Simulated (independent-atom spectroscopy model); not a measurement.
Simulated: specular X-ray reflectivity by Parratt recursion with Névot-Croce roughness and Henke factors; no beam divergence or background; θ is the grazing angle of incidence, not 2θ. Photon energy 8047.8 eV (λ = 1.5406 Å).

**Question.** A film of Au lies on SiO₂ (density 2.2 g/cm³, roughness 0.42 nm). What thickness, density and surface roughness give this curve?

| θ (°) | log₁₀ R |
| --- | --- |
| 0.07 | -0.01 |
| 0.09 | -0.02 |
| 0.11 | -0.02 |
| 0.13 | -0.02 |
| 0.15 | -0.03 |
| 0.17 | -0.03 |
| 0.19 | -0.03 |
| 0.21 | -0.04 |
| 0.23 | -0.04 |
| 0.25 | -0.05 |
| 0.27 | -0.05 |
| 0.29 | -0.06 |
| 0.31 | -0.06 |
| 0.33 | -0.07 |
| 0.35 | -0.08 |
| 0.37 | -0.09 |
| 0.39 | -0.10 |
| 0.41 | -0.11 |
| 0.43 | -0.12 |
| 0.45 | -0.14 |
| 0.47 | -0.16 |
| 0.49 | -0.19 |
| 0.51 | -0.24 |
| 0.53 | -0.32 |
| 0.55 | -0.46 |
| 0.57 | -0.63 |
| 0.59 | -0.78 |
| 0.61 | -0.89 |
| 0.63 | -1.09 |
| 0.65 | -1.11 |
| 0.67 | -1.19 |
| 0.69 | -1.43 |
| 0.71 | -1.43 |
| 0.73 | -1.38 |
| 0.75 | -1.60 |
| 0.77 | -1.83 |
| 0.79 | -1.66 |
| 0.81 | -1.63 |
| 0.83 | -1.89 |
| 0.85 | -2.16 |
| 0.87 | -1.93 |
| 0.89 | -1.84 |
| 0.91 | -2.05 |
| 0.93 | -2.46 |
| 0.95 | -2.28 |
| 0.97 | -2.05 |
| 0.99 | -2.14 |
| 1.01 | -2.54 |
| 1.03 | -2.76 |
| 1.05 | -2.37 |
| 1.07 | -2.25 |
| 1.09 | -2.46 |
| 1.11 | -3.00 |
| 1.13 | -2.88 |
| 1.15 | -2.51 |
| 1.17 | -2.47 |
| 1.19 | -2.77 |
| 1.21 | -3.39 |
| 1.23 | -3.01 |
| 1.25 | -2.67 |

**Answer.** The curve was made with thickness 40.7 nm, density 18.4 g/cm³ and roughness 0.57 nm. In a fit the fringe spacing fixes the thickness, the fringe contrast, and the critical angle where the film's is the higher one, the density, and the decay at high angle the roughness.
